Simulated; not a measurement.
Consider the following.

Starting cell, SrO2 (space group I4/mmm):

```yaml
crystal:
  lattice:
    - [-3.47551, 3.47551, 6.46176]
    - [0.00000, 0.00000, 6.46176]
    - [1.73775, 1.73775, -3.23088]
  atoms:
    - { symbol: Sr, position: [0.00000, 0.00000, 0.00000] }
    - { symbol: Sr, position: [0.50000, 0.00000, 0.00000] }
    - { symbol: O, position: [0.00000, 0.38711, 0.00000] }
    - { symbol: O, position: [0.50000, 0.38711, 0.00000] }
    - { symbol: O, position: [0.00000, 0.61289, 0.00000] }
    - { symbol: O, position: [0.50000, 0.61289, 0.00000] }
```

The atoms are displaced by Q × the pattern below (from a DFPT mode at X = (0.5, 0.5, 0.0), largest move 1; Q in Å), at fixed cell. (q is in reciprocal vectors of the primitive cell; the cell shown is doubled to hold the pattern.)

```
atom       x       y      z
----  ------  ------  -----
Sr1    0.707  -0.707  0.000
Sr2   -0.707   0.707  0.000
O3    -0.277   0.277  0.000
O4     0.277  -0.277  0.000
O5    -0.277   0.277  0.000
O6     0.277  -0.277  0.000
```

Calculation: LDA (plane waves to 420 eV, PAW, scalar-relativistic). k mesh 13×13×13 (Γ-centred), Fermi-Dirac smearing 0.05 eV. The energy includes the smearing's −TS. SrO2 was relaxed with its symmetry unable to fall. The zero of ΔE is the undisplaced structure.

The scan covers Q from -0.100 to 0.100 Å in 13 points.

Task: Is this a single well or a double well?

Result: A single well with its minimum at or next to zero displacement.

Task: Which space group does the distorted structure have?

Result: Cmme (No. 67), lowered from I4/mmm.

Task: What is the energy change at Q = 0.100 Å?

Result: 99.7 meV/cell.

Task: What harmonic wavenumber does the curvature at Q = 0 give?

Result: 171 cm⁻¹.

(A displaced cell: forces are minus the slopes of the energy, force constants its curvatures, and phonons follow from these.)
